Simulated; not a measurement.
Relaxed HgS (zinc blende):

```xyz
2
Lattice="0.0000 2.9379 2.9379 2.9379 0.0000 2.9379 2.9379 2.9379 0.0000" Properties=species:S:1:pos:R:3 pbc="T T T"
Hg     0.0000     0.0000     0.0000
S      4.4069     4.4069     4.4069
```

Level of theory: PBEsol (plane waves to 420 eV, PAW, scalar-relativistic). k mesh 8×8×8 (Γ-centred), Fermi-Dirac smearing 0.05 eV. With partly filled bands, energies and forces of such displacements shift with the k mesh and the smearing. At this level the bands of HgS touch or barely overlap. HgS was relaxed with its symmetry unable to fall. Spin-orbit coupling is left out, though Hg is heavy.

One atom of the cell was then moved (with its periodic images), all else fixed, and the forces (eV/Å) came out as:

```tsv
atom	Fx	Fy	Fz
Hg1	-0.246	-0.246	-0.246
S2	0.246	0.246	0.246
```

With two atoms only their relative shift counts; take S2 as fixed.

Task: Which atom was moved, and by which vector (Å)?

Result: Hg1, by (0.18, 0.18, 0.18), 0.31 Å in all.

(A displaced cell: forces are minus the slopes of the energy, force constants its curvatures, and phonons follow from these.)
